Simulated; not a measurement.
Nb₃Au in space group Cmmm (No. 65; Nb on 4l, Nb on 2d, Au on 2a) at seven volumes, LDA in a plane-wave PAW code, shape and atoms relaxed at each. One row is withheld.

| V (Å³/atom) | P (GPa) |
|---|---|
| 15.363 | 23.13 |
| 15.870 | 14.17 |
| 16.376 | 6.53 |
| 16.883 | 0.00 |
| 17.389 | ? |
| 17.896 | -10.33 |
| 18.402 | -14.37 |

Fit the shown pressures and predict the withheld one.

Third-order Birch–Murnaghan: P = (3/2)B₀(x^(7/2) − x^(5/2))[1 + (3/4)(B′ − 4)(x − 1)] with x = (V₀/V)^(2/3). Least squares on the six rows gives V₀ = 16.883 Å³/atom, B₀ = 200.5 GPa, B′ = 4.26. At V = 17.389, x = 0.9805 and P = -5.56 GPa. The run itself gave -5.58 GPa.

The first step of the workflow began from a Materials Project structure, measured or hypothetical; the Crystallography Open Database copy checked does not list it. COD files the formula under space group No. 223. With Nb and Au taken as one species the sites lie close to an orthorhombically distorted body-centred lattice, so it may be an ordered model of a mixed-site phase. Whether it is the stable phase at ambient conditions was not checked. Symmetry was held in the LDA relaxation; whether a distortion lowers the energy is not shown. The run is not spin-polarised. Spin–orbit coupling is left out wherever it is not named.

Potentials: the later of the program's two PAW sets.
